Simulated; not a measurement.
TiAl (L1₀ or tetragonal B2, P4/mmm) at seven volumes, the unnamed program at the LDA level (PAW), shape and atoms relaxed at each. One row is withheld.

```
V (Å³/atom)  P (GPa)
-----------  -------
13.922         14.40
14.381          8.88
14.840          4.11
15.299         -0.01
15.758         -3.57
16.217             ?
16.676         -9.28
```

Fit the shown pressures and predict the withheld one.

P = (3/2)B₀(x^(7/2) − x^(5/2))[1 + (3/4)(B′ − 4)(x − 1)] with x = (V₀/V)^(2/3). Least squares on the six rows gives V₀ = 15.298 Å³/atom, B₀ = 127 GPa, B′ = 3.88. At V = 16.217, x = 0.9619 and P = -6.62 GPa. The run itself gave -6.64 GPa.

The LDA relaxation kept the symmetry of its start; of distortions, only those at the zone centre were tested. The run is not spin-polarised.

Potentials: the earlier of the program's two PAW sets. The files were generated under PBE; for other functionals the program regenerates the frozen cores, and for LDA and PBEsol the local potential too.
